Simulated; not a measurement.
## Sn-119 Mössbauer parameters in SnO at a changed volume

Cell: a refined structure from the COD, relaxed with PBE at fixed cell and then changed (volume scaled by 1.06, ions relaxed).

```xyz
4
Lattice="3.8731 0.0000 0.0000 0.0000 3.8731 0.0000 0.0000 0.0000 4.9357" Properties=species:S:1:pos:R:3 pbc="T T T"
Sn    1.9366    0.0000    1.1535
Sn    0.0000    1.9366    3.7823
O     0.0000    0.0000    0.0000
O     1.9366    1.9366    0.0000
```

Atoms are numbered from 1 in the order listed; like atoms form one site, named after its first atom.

The numbers come from a DFT calculation (PBE, plane waves and PAW, scalar-relativistic, 420 eV cutoff, Γ-centred 12×12×10 k-points, Fermi–Dirac smearing 0.05 eV).

Isomer shifts (against SnO₂) follow from the electron density at the nucleus, δ = α(ρ − ρ₀), with α = 0.099 mm s⁻¹ a₀³ and ρ₀ = 183191.44 a₀⁻³ from a line fitted to 8 measured compounds at this level of theory (rms miss 0.12 mm/s). ΔE_Q = ½eQV_zz(1 + η²/3)^½ with Q = -0.132 b for the 23.9 keV state.

Task: Where do the absorption lines lie?

Result: Sn (2 atoms a cell): δ = 2.78, |ΔE_Q| = 1.36 mm/s, a doublet at 2.10 and 3.46 mm/s.

Without spin–orbit coupling (the program notes it for Sn) the gradients can shift by some per cent, and by up to a factor of two, as the program warns. With a gap of 0.4 eV under a smearing of 0.05 eV the band edges are partly filled, so small gradients can hang on the smearing and the k-mesh.

The run behind this (4 atoms in its input) took 34 s on one thread of Intel Xeon 6975P-C (Granite Rapids), with a peak memory of 0.62 GiB. Launch command: `dft run input.yaml --threads 1 --pin off --max-ram 3072MiB --backend cpu --events-out ev --progress --plain --runs-dir out`. The host was shared, so the time is rough. The program was a development build.
